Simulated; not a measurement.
Mg₂Cu:
```xyz
6
Lattice="-3.1934 3.1945 2.5954 3.1934 -3.1945 2.5954 3.1934 3.1945 -2.5954" Properties=species:S:1:pos:R:3 pbc="T T T"
Mg     1.0767     2.1172     2.5954
Mg     2.1167     1.0773     0.0000
Mg     1.0767     4.2718     0.0000
Mg     2.1167    -1.0773     2.5954
Cu     0.0000     0.0000     1.2977
Cu     0.0000     0.0000     3.8931
```

Relaxed with PBEsol. Special points in fractions of this cell's reciprocal vectors: Γ (0.000, 0.000, 0.000); X (0.500, -0.500, 0.500); F0 (0.500, -0.500, 0.500); Σ0 (-0.500, 0.500, 0.500); Λ0 (0.415, 0.415, -0.415); G0 (0.585, -0.415, 0.415); R (0.000, 0.500, 0.000); W (0.250, 0.250, 0.250); S (0.500, 0.000, 0.000); T (0.000, 0.000, 0.500).

Task: List the band energies nearest the Fermi level at these points for DFT-PBEsol with PAW potentials.

Result: In eV from the Fermi level; about four levels below and three above (degenerate sets whole), none deeper than 8.9 eV; points with the same levels are listed once.

```
k                           below                above
--  -----------------------------  -------------------
Γ   -2.56 -2.56 -0.75 -0.75 -0.11       0.02 0.78 0.78
X   -2.57 -2.57 -2.06 -1.99 -0.86       4.05 4.05 4.27
Λ0        -2.52 -2.52 -2.52 -1.92  0.39 3.21 3.23 3.23
R         -1.48 -1.48 -0.93 -0.93  2.16 2.16 5.43 5.43
W         -3.10 -3.10 -2.66 -2.66  2.09 2.09 2.80 2.80
S         -1.48 -1.48 -0.93 -0.93  2.15 2.15 5.43 5.43
T         -2.57 -2.56 -0.89 -0.51       0.22 0.35 0.99
```

Space group I4/mcm. The first step of the workflow began from a Materials Project structure, measured or hypothetical; the Crystallography Open Database copy checked does not list it. COD files the formula under space group No. 70. Its standing as an ambient phase is unchecked. The PBEsol relaxation kept the symmetry of its start; its stability against distortions is not shown here. The run is not spin-polarised. Point labels and valley counts follow the cell and symmetry of the run, lower than the named group.

Potentials: the later of the program's two PAW sets.
